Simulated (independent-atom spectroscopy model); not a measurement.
BaTiB₂O₆: microprobe k-ratios

Material: BaTiB₂O₆, density 4.219 g/cm³ (from a cell in the Crystallography Open Database). k-ratios are calculated against notional pure-element standards by Monte Carlo with 8000 tracks; absorption is included, secondary fluorescence is not, and H to Be give no line. Absorption of lines under 1 keV comes from tables that are poor there, so their k-ratios are uncertain by tens of per cent; lines near an edge of the matrix are ill-defined too.

Input settings:

```yaml
task: "epma"
elements: ["Ba", "Ti", "B", "O"]
counts: [1, 1, 2, 6]
density: 4.219   # g/cm^3
beam_energy: 20.0   # keV
take_off_angle: 52.5   # deg
```

Beam 20 keV at normal incidence, take-off angle 52.5°.

```
 line  mass share (%)  k-ratio  k / mass fraction  escaping fraction  mean depth (nm)
Ba Lα            45.4    0.387               0.85               0.94              610
Ti Kα            15.8    0.152               0.96               0.94              620
 B Kα             7.1   0.0467               0.65               0.11              770
 O Kα            31.7    0.131               0.41               0.21              750
```

Run: 1.1 s of CPU time on 1 thread of Intel(R) Xeon(R) Processor @ 2.60GHz (shared host), peak memory 0.87 GiB. The time includes the standards where they had not yet been cached.
